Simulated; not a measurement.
Al$_{2}$ZnTe$_{4}$ (I-4), relaxed and computed with several functionals (plane waves, PAW).

| functional | a (Å) | c (Å) | V (Å³/atom) | gap (eV) |
|---|---|---|---|---|
| PBE | 6.086 | 11.974 | 31.68 | 1.65 |
| r²SCAN | 6.043 | 11.904 | 31.05 | 2.15 |
| PBEsol | 5.962 | 11.776 | 29.90 | 1.56 |
| HSE06 | 6.049 | 11.880 | 31.05 | 2.53 |

Standing as an ambient phase not checked: Al2ZnTe4, I-4 (Al on 2d, Al on 2b, Zn on 2a, Te on 8g). All cells were relaxed under the symmetry of their starts (and spin orders); stability against distortions was not tested throughout. Spin–orbit coupling is left out wherever it is not named.

Potentials: the later of the program's two PAW sets.

The program is a plane-wave DFT code.
